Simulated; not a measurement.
TaGeN4Si:
```xyz
7
Lattice="2.9966 0.0000 0.0000 -1.4983 2.5951 0.0000 0.0000 0.0000 41.0000" Properties=species:S:1:pos:R:3 pbc="T T F"
N      1.4983     0.8650    16.9383
Si     0.0000     0.0000    17.4009
N      0.0000     0.0000    19.1406
Ta     0.0000     1.7301    20.3805
N      0.0000     0.0000    21.6121
Ge     0.0000     0.0000    23.4636
N      1.4983     0.8650    24.0617
```
The run is spin-polarised; directions of the spins, atom by atom: 0 0 0 ↑ 0 0 0.
The layer is periodic in x and y and isolated along z.

Relaxed with r²SCAN+D4.

**Question.** All from r²SCAN+D4 (plane waves, PAW), unless another level is named. Give the electronic character.

**Answer.** metallic.

**Question.** Next, the work function?

**Answer.** 5.38 from the upper, 5.14 eV from the lower vacuum level.

Space group P3m1 (Janus MA2Z4-type). The layer was typed in or built on a layer type; whether it exists free-standing was not checked. The cell was relaxed with r²SCAN+D4 under the symmetry of its start; whether a distortion lowers the energy is not shown. Spin order of the final state: ferromagnetic, the only order run, not a proven ground state. The cell computed holds one magnetic atom, so no antiferromagnetic order was within reach. Other orbital occupations within this spin state were not tried. No Hubbard U is applied. Scalar-relativistic: spin–orbit coupling is off unless named, which matters more the heavier the elements.

Potentials: the later of the program's two PAW sets.
